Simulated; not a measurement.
Hf3N4 in space group I-43d (No. 220; Hf on 12a, N on 16c) at seven volumes, the unnamed program at the LDA level (PAW), the cubic cell held fixed and the atoms relaxed at each. One row is withheld.

```tsv
V (Å³/atom)	P (GPa)	gap on the k-mesh (eV)
9.329	33.39	1.09
9.637	20.20	1.11
9.944	9.16	1.08
10.252	-0.01	1.01
10.559	?	?
10.867	-13.14	0.90
11.174	-16.86	0.95
```

### Question
Fit the shown pressures and predict the withheld one.

### Answer
P = (3/2)B₀(x^(7/2) − x^(5/2))[1 + (3/4)(B′ − 4)(x − 1)] with x = (V₀/V)^(2/3). Least squares on the six rows gives V₀ = 10.257 Å³/atom, B₀ = 263 GPa, B′ = 6.28. At V = 10.559, x = 0.9808 and P = -6.97 GPa. The run itself gave -7.44 GPa.

### Question
Do the same for the gap.

### Answer
A parabola in y = ln(V/V₀) gives E_g = 1.02 + (-1.1)y + (-1)y² eV; at y = 0.0290 that is 0.99 eV. The run gave 0.94 eV, so a parabola is too stiff for this range: the gap has a maximum under compression and rises again at the largest volume.

The LDA relaxation kept the symmetry of its start. The run is not spin-polarised. Spin–orbit coupling is left out wherever it is not named.

Potentials: the later of the program's two PAW sets.
